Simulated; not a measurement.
Consider the following.

ScGeO:
```xyz
6
Lattice="3.3492 0.0000 0.0000 0.0000 3.3492 0.0000 0.0000 0.0000 7.5238" Properties=species:S:1:pos:R:3 pbc="T T T"
Sc     0.0000     1.6746     4.9839
Sc     1.6746     0.0000     2.5399
Ge     0.0000     0.0000     0.0000
Ge     1.6746     1.6746     0.0000
O      1.6746     0.0000     4.5750
O      0.0000     1.6746     2.9488
```

This is the r²SCAN-relaxed structure.

Task: All from r²SCAN in a plane-wave PAW code, unless another level is named. Give the electronic character.

Result: metallic (no gap).

Task: Next, the density of states at the Fermi level?

Result: 0.35 states/eV per atom (mean over ±0.08 eV).

Task: What about the formation energy from the elements (no fitted shifts)?

Result: -1.92 eV/atom.

Task: What about the gap with spin–orbit coupling?

Result: none (metallic).

Space group P4/nmm. The start of the workflow was typed in or built on a structure type; neither database checked (COD, Materials Project) lists it. Whether it is the stable phase at ambient conditions was not checked. Symmetry was held in the r²SCAN relaxation; whether a distortion lowers the energy is not shown. No spin polarisation was allowed. The references are the lowest solids computed at this level, not always the standard phases (solids in place of the gases). Spin–orbit coupling is left out wherever it is not named.

Potentials: the earlier of the program's two PAW sets. The files were generated under PBE; for other functionals the program regenerates the frozen cores, and for LDA and PBEsol the local potential too.
